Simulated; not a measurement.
A starting guess for MnO, with ferromagnetic order:

```yaml
crystal:
  lattice:
    - [0.00000, 2.22300, 2.22300]
    - [2.22300, 0.00000, 2.22300]
    - [2.22300, 2.22300, 0.00000]
  atoms:
    - { symbol: Mn, position: [0.00000, 0.00000, 0.00000], spin: 4.0 }
    - { symbol: O, position: [0.50000, 0.50000, 0.50000] }
```

Q: What pressure does PBEsol (plane waves, PAW) find here?

A: -7.8 GPa.

Q: Cell and atoms are relaxed under the start's symmetry. What changes?

A: The volume shrinks by 6.3 % and the energy changes by -17 meV/atom; space group Fm-3m. Structure at the end of this first relaxation, on a coarse k-mesh:
```yaml
crystal:
  lattice:
    - [0.00000, 2.17523, 2.17523]
    - [2.17523, 0.00000, 2.17523]
    - [2.17523, 2.17523, 0.00000]
  atoms:
    - { symbol: Mn, position: [0.00000, 0.00000, 0.00000] }
    - { symbol: O, position: [0.50000, 0.50000, 0.50000] }
```

The pressure, volume and energy change above belong to the ferromagnetic state, which has no gap on the mesh used. With r²SCAN at the relaxed cell, both antiferromagnetic orders tried lie lower in energy and have a gap. Textbook magnetic order: antiferromagnetic.

Potentials: the later of the program's two PAW sets.
